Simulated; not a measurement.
**An input for La3ZrBi5**

```yaml
crystal:
  lattice:
    - [9.7613, 0.0, 0.0]
    - [-4.88065, 8.453533774, 0.0]
    - [0.0, 0.0, 6.51972]
  atoms:
    - { symbol: La, position: [0.6187, 0.0, 0.25] }
    - { symbol: La, position: [0.6187, 0.6187, 0.75] }
    - { symbol: La, position: [0.0, 0.6187, 0.25] }
    - { symbol: La, position: [0.3813, 0.0, 0.75] }
    - { symbol: La, position: [0.3813, 0.3813, 0.25] }
    - { symbol: La, position: [0.0, 0.3813, 0.75] }
    - { symbol: Zr, position: [0.0, 0.0, 0.0] }
    - { symbol: Zr, position: [0.0, 0.0, 0.5] }
    - { symbol: Bi, position: [0.26135, 0.0, 0.25] }
    - { symbol: Bi, position: [0.26135, 0.26135, 0.75] }
    - { symbol: Bi, position: [0.0, 0.26135, 0.25] }
    - { symbol: Bi, position: [0.73865, 0.0, 0.75] }
    - { symbol: Bi, position: [0.73865, 0.73865, 0.25] }
    - { symbol: Bi, position: [0.0, 0.73865, 0.75] }
    - { symbol: Bi, position: [0.3333333333, 0.6666666667, 0.0] }
    - { symbol: Bi, position: [0.6666666667, 0.3333333333, 0.5] }
    - { symbol: Bi, position: [0.6666666667, 0.3333333333, 0.0] }
    - { symbol: Bi, position: [0.3333333333, 0.6666666667, 0.5] }
kpoints:
  mp_grid: { grid: [4, 4, 5] }
scf:
  max_iter: 100
hamiltonian:
  xc: pbe
  pseudopotentials: { kind: paw }
output:
  forces: true
  stress: true
  populations: true
  efg:
    quadrupole_moments_barn: { La: 0.206, Zr: -0.176, Bi: -0.516 }
    contact_densities: true
```

```sh
dft run input.yaml --threads 2 --pin off --max-ram 5120MiB --backend cpu --events-out ev --progress --plain --runs-dir out
```

Q: What happens when this input is run?

A: The input was rejected before any iteration. The input holds no occupation method. The program says:

```
Error: YAML parse error: `scf.occupations.method` is required: fixed only where the cell keeps a band gap throughout the run, explicit beside scf.occupations.values (under evaluate: without them), else a smearing such as fermi_dirac (scf.occupations.width is optional; its entry in the input reference gives the default)
```

Against a sound input the change was `scf.occupations`: {method: fermi_dirac, width: 0.05} → not typed; `scf.max_iter`: not typed → 100.

With the sound settings the run converges and gives V_zz (10²¹ V/m²) La 2.61 (η 0.41), Zr -6.49 (η 0.00), Bi9 13.23 (η 0.69), Bi15 59.8 (η 0.00); a site carries the number of its first atom in the input. The run finds no gap above 0.1 eV (a metal, or nearly one), so the gradients can move by 10 % or more with the k-mesh. Spin–orbit coupling is left out, which by the program's warning shifts gradients at and beside heavy atoms such as Bi by some per cent, and by up to a factor of two.
